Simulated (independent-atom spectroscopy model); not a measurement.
Angle-resolved photoemission from 1.1 nm CeO₂ on SiO₂

Simulated: angle-resolved photoelectron peak ratio of a uniform film on a substrate, with effective attenuation lengths from TPP-2M inelastic mean free paths (nominal band gaps) corrected for elastic scattering by the single-scattering albedo, Dirac-Hartree-Slater cross sections, magic-angle geometry in the dipole approximation. Angles are from the surface normal. Film CeO₂ (6.37 g/cm³) on SiO₂ (2.2 g/cm³), photon energy 1486.7 eV, peaks Ce 3d5/2 (film) and Si 2s (substrate).

Attenuation lengths: 1.01 nm for the film peak in the film, 1.91 nm for the substrate peak in the film and 3.46 nm in the substrate.

The ratio is R = R∞·[1 − exp(−d/(L_f cos θ))]/exp(−d/(L_s cos θ)), with L_f and L_s the first two lengths and R∞ = 9.152 the ratio of the bulk signals, which holds the third.

```csv
emission angle (°),film/substrate ratio
0,10.8
10,11.0
20,11.6
30,12.7
40,14.7
45,16.2
50,18.3
55,21.2
```
